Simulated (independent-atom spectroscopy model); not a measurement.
Simulated: angle-resolved photoelectron peak ratio of a uniform film on a substrate, with effective attenuation lengths from TPP-2M inelastic mean free paths (nominal band gaps) corrected for elastic scattering by the single-scattering albedo, Dirac-Hartree-Slater cross sections, magic-angle geometry in the dipole approximation. Angles are from the surface normal. Film Cr (6.94 g/cm³) on SrTiO₃ (5.12 g/cm³), photon energy 1486.7 eV, peaks Cr 2p3/2 (film) and O 1s (substrate).

Attenuation lengths: 1.29 nm for the film peak in the film, 1.34 nm for the substrate peak in the film and 1.58 nm in the substrate.

Question: The model is R = R∞·[1 − exp(−d/(L_f cos θ))]/exp(−d/(L_s cos θ)), with L_f and L_s the lengths of the film and substrate peaks in the film, and R∞ = 3.384 the ratio of the two bulk signals. How thick is the film?

| emission angle (°) | film/substrate ratio |
| --- | --- |
| 0 | 18.8 |
| 10 | 19.4 |
| 20 | 21.6 |
| 30 | 26.1 |
| 40 | 35.7 |
| 45 | 44.4 |
| 50 | 58.8 |
| 55 | 84.9 |

Answer: d = 2.5 nm. At normal emission 1 − exp(−d/L_f) = 0.857 and exp(−d/L_s) = 0.154, which gives R ≈ 18.8.
